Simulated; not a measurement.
In the unnamed program at the PBE level (PAW), LaSb in the rock salt structure (Fm-3m) relaxes to a = 6.549 Å. La has 6 nearest neighbours from 3.27 Å (octahedral); Sb has 6 nearest neighbours from 3.27 Å (octahedral). Its formation energy from the elements is -1.28 eV/atom, with no fitted shifts.

Electronic character: metallic (no gap).

The first step of the workflow began from a Materials Project structure, measured or hypothetical; the Crystallography Open Database files this formula in space group No. 225, but the cells were not matched. Its standing as an ambient phase is unchecked. The PBE relaxation kept the symmetry of its start; its stability against distortions is not shown here. The references are the lowest solids computed at this level, not always the standard phases. Spin–orbit coupling is left out wherever it is not named.

Potentials: the later of the program's two PAW sets.
